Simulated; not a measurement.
AlRu:
```
CELL_PARAMETERS angstrom
      0.00000     2.46492     2.46492
      2.46492     0.00000     2.46492
      2.46492     2.46492     0.00000
ATOMIC_POSITIONS crystal
  Ru 0.00000 0.00000 0.00000
  Al 0.50000 0.50000 0.50000
```

Relaxed with PBEsol. Special points in fractions of this cell's reciprocal vectors: Γ (0.000, 0.000, 0.000); X (0.500, 0.000, 0.500); U (0.625, 0.250, 0.625); K (0.375, 0.375, 0.750); L (0.500, 0.500, 0.500); W (0.500, 0.250, 0.750).

Task: List the band energies nearest the Fermi level at these points for PBEsol with spin–orbit coupling (plane waves, PAW).

Result: In eV from the Fermi level; about four levels below and three above (degenerate sets whole), none deeper than 8.9 eV; points with the same levels are listed once.

```tsv
k	below	above
Γ	-1.70 -1.70 -1.70 -1.70	6.60 6.60 6.80 6.80 6.80 6.80
X	-2.51 -2.51 -0.98 -0.98	0.03 0.03 0.20 0.20
U	-1.89 -1.89 -0.18 -0.18	0.44 0.44 1.38 1.38
L	-0.35 -0.35 -0.28 -0.28	1.38 1.38 7.41 7.41
W	-3.26 -3.26 -2.45 -2.45	0.11 0.11 1.32 1.32
```

Space group Fm-3m (rock salt). The start of the workflow was typed in or built on a structure type; neither database checked (COD, Materials Project) lists it. COD files the formula under space group No. 221, so this cell is another polymorph or a model. Its standing as an ambient phase is unchecked. The PBEsol relaxation kept the symmetry of its start. At this level the phase is mechanically unstable. No spin polarisation was allowed. Its formation energy is positive at this level, so the cell may be metastable or incomplete.

Potentials: the earlier of the program's two PAW sets. The files were generated under PBE; for other functionals the program regenerates the frozen cores, and for LDA and PBEsol the local potential too.
